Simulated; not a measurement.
SiBr4 and its competing phases

Theory: DFT PBE, scalar-relativistic, plane waves, PAW. All cells share a 420 eV cutoff and Γ-centred k meshes spaced about 0.3 Å⁻¹ or finer (0.25 for metals, 2π included). No spin polarisation.

Formation energies are uncorrected and refer to the elements' standard structures at the same level. The references include crystalline Br.

All energies are static (0 K, no zero-point motion). Weakly bound directions are ill-defined at this level, which has no dispersion term (I-43m, P2_1/c), and this can change margins and order among such cells. The reference form of Br is held partly by dispersion forces, which this level lacks.

The competitors are the elements and 3 reference phases of this chemical system (from databases or known types: SiBr2, SiBr3, SiBr4), relaxed at the same level; other known phases may be missing.

The candidate was reached from: H4C type (I-43m).

```cif
data_structure
_symmetry_space_group_name_H-M 'I-43m'
_symmetry_Int_Tables_number 217
_cell_length_a 8.1934
_cell_length_b 8.1934
_cell_length_c 8.1934
_cell_angle_alpha 90.000
_cell_angle_beta 90.000
_cell_angle_gamma 90.000
_cell_volume 550.03
loop_
_atom_site_label
_atom_site_type_symbol
_atom_site_symmetry_multiplicity
_atom_site_Wyckoff_symbol
_atom_site_fract_x
_atom_site_fract_y
_atom_site_fract_z
_atom_site_occupancy
Si1 Si 2 a 0.00000 0.00000 0.00000 1
Br1 Br 8 c 0.34411 0.34411 0.65589 1
```

Problem. Is it stable, and against what?

Solution. Too close to call. Its formation energy is -0.832 eV/atom. The lowest competing phase at this composition is this:

```tsv
phase	space group	source	share of atoms	ΔE_f (eV/atom)
SiBr4	P2_1/c (No. 14)	Materials Project	1.0000	-0.835
```

The candidate lies level with this phase within the noise. The candidate matches no cell in the subsets of the Crystallography Open Database and the Materials Project at hand.
